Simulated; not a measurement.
Given:

Relaxed IrO₂ (rutile):

```
IrO2
1.0
    4.52931     0.00000     0.00000
    0.00000     4.52931     0.00000
    0.00000     0.00000     3.17991
Ir O
2 4
Direct
  0.00000   0.00000   0.00000
  0.50000   0.50000   0.50000
  0.30844   0.30844   0.00000
  0.80844   0.19156   0.50000
  0.19156   0.80844   0.50000
  0.69156   0.69156   0.00000
```

In this cell atom 3 (O, nearest neighbour Ir at 1.976 Å; its periodic images, 3.2 Å or more away, move with it) is moved by s towards the nearest neighbour, unit vector (-0.707, -0.707, 0.000); all other atoms and the cell stay fixed.

Method: PBE (plane waves to 420 eV, PAW, scalar-relativistic). k mesh 8×8×12 (Γ-centred), Fermi-Dirac smearing 0.05 eV. E stands for the smeared free energy. With partly filled bands, energies and forces of such displacements shift with the k mesh and the smearing. IrO2 is run without spin polarisation and with no Hubbard U. IrO2 was relaxed with its symmetry unable to fall. Spin-orbit coupling is left out, though Ir is heavy. The PAW data are the program's earlier set. ΔE is measured from the undisplaced structure.

The scan covers s from -0.200 to 0.200 Å in 11 points.

Task: Is this a single well or a double well?

Result: A single well with its minimum at or next to zero displacement.

Task: Is the energy the same for displacements of ±0.200 Å, and if not, which side lies higher?

Result: Not even: the positive side lies higher at ±0.200 Å. With its periodic images moving along, the atom's site symmetry in this cell is mm2.

Task: What is the force constant k = d²E/ds² of this move at s = 0?

Result: 28.3 eV/Å².

(A displaced cell: forces are minus the slopes of the energy, force constants its curvatures, and phonons follow from these.)
